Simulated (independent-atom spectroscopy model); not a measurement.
## X-ray reflectivity of NbN / Au / SnO₂ / InP

Calculated: specular X-ray reflectivity by Parratt recursion with Névot-Croce roughness and Henke factors; no beam divergence or background; θ is the grazing angle of incidence, not 2θ. Photon energy 8047.8 eV; layers from the top.

| layer | density (g/cm³) | thickness (nm) | roughness of its top (nm) |
| --- | --- | --- | --- |
| NbN | 8.13 | 2.6 | 0.14 |
| Au | 17.14 | 22 | 0.78 |
| SnO₂ | 6.29 | 2.21 | 0.74 |
| InP | 4.81 | substrate | 0.13 |

(θ (°), log₁₀ R): (0.090, -0.01), (0.130, -0.02), (0.170, -0.02), (0.210, -0.03), (0.250, -0.04), (0.290, -0.05), (0.330, -0.06), (0.370, -0.07), (0.410, -0.10), (0.450, -0.14), (0.490, -0.22), (0.530, -0.50), (0.570, -0.91), (0.610, -1.21), (0.650, -1.85), (0.690, -1.64), (0.730, -2.09), (0.770, -3.06), (0.810, -2.40), (0.850, -2.64), (0.890, -4.73), (0.930, -3.09), (0.970, -2.99), (1.010, -3.80), (1.050, -3.63), (1.090, -3.05), (1.130, -3.11), (1.170, -3.58), (1.210, -3.48), (1.250, -3.11), (1.290, -3.10), (1.330, -3.39), (1.370, -3.57), (1.410, -3.28), (1.450, -3.19), (1.490, -3.38), (1.530, -3.70), (1.570, -3.53), (1.610, -3.36), (1.650, -3.47), (1.690, -3.82), (1.730, -3.81), (1.770, -3.58), (1.810, -3.63), (1.850, -3.95), (1.890, -4.08), (1.930, -3.84), (1.970, -3.82), (2.010, -4.10), (2.050, -4.31), (2.090, -4.08), (2.130, -4.02), (2.170, -4.25), (2.210, -4.47), (2.250, -4.28), (2.290, -4.21), (2.330, -4.40), (2.370, -4.60), (2.410, -4.44), (2.450, -4.37)

The reflectivity stays below one half from 0.53° on. Away from its ends the grid shows 12 minima deeper than 0.02 in log₁₀ R, and log₁₀ R is -4.4 at 2.45°.
